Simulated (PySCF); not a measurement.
A molecule has these computed properties:

```
Quantity                                                                                            Value
---------------------------------------------------------------------------------------------  ----------
highest occupied level (B3LYP/def2-TZVP, PySCF; gas phase, geometry PBE0-D3(BJ)/def2-SVP)        -8.56 eV
dipole moment (PBE/def2-TZVP, PySCF; gas phase, geometry PBE0-D3(BJ)/def2-SVP)                     0.35 D
highest occupied level (PBE/def2-TZVP, PySCF; gas phase, geometry PBE0-D3(BJ)/def2-SVP)          -7.53 eV
orbital gap (PBE/def2-TZVP, PySCF; gas phase, geometry PBE0-D3(BJ)/def2-SVP)                      4.46 eV
mean static polarisability (PBE0/def2-TZVP, PySCF; gas phase, geometry B3LYP-D3(BJ)/def2-SVP)  78.2 bohr³
mean static polarisability (PBE/def2-TZVP, PySCF; gas phase, geometry PBE0-D3(BJ)/def2-SVP)    80.7 bohr³
dipole moment (PBE/def2-TZVP, PySCF; gas phase, geometry B3LYP-D3(BJ)/def2-SVP)                    0.34 D
highest occupied level (PBE0/def2-TZVP, PySCF; gas phase, geometry B3LYP-D3(BJ)/def2-SVP)        -8.85 eV
dipole moment (B3LYP/def2-TZVP, PySCF; gas phase, geometry PBE0-D3(BJ)/def2-SVP)                   0.34 D
```

**Question.** Which substance is it?
A. C4H2Br2 (SMILES C#C/C(Br)=C\Br)
B. CH5GaSe2 (SMILES [CH3][Ga]([SeH])[SeH])
C. H6BrSbSi2 (SMILES [SiH3][Sb]([SiH3])[Br])
D. Br2ClGa (SMILES [Cl][Ga]([Br])[Br])

**Answer.** D, Br2ClGa (SMILES [Cl][Ga]([Br])[Br]). The others differ: CH5GaSe2 (SMILES [CH3][Ga]([SeH])[SeH]) has highest occupied level -5.88 eV (PBE/def2-TZVP, PySCF; gas phase, geometry ωB97X-D3(BJ)/def2-SVP) and highest occupied level -6.75 eV (B3LYP/def2-TZVP, PySCF; gas phase, geometry ωB97X-D3(BJ)/def2-SVP); H6BrSbSi2 (SMILES [SiH3][Sb]([SiH3])[Br]) has orbital gap 3.12 eV (PBE/def2-TZVP, PySCF; gas phase, geometry B3LYP-D3(BJ)/def2-SVP) and highest occupied level -6.94 eV (B3LYP/def2-TZVP, PySCF; gas phase, geometry B3LYP-D3(BJ)/def2-SVP); C4H2Br2 (SMILES C#C/C(Br)=C\Br) has orbital gap 3.48 eV (PBE/def2-TZVP, PySCF) and highest occupied level -6.01 eV (PBE/def2-TZVP, PySCF).
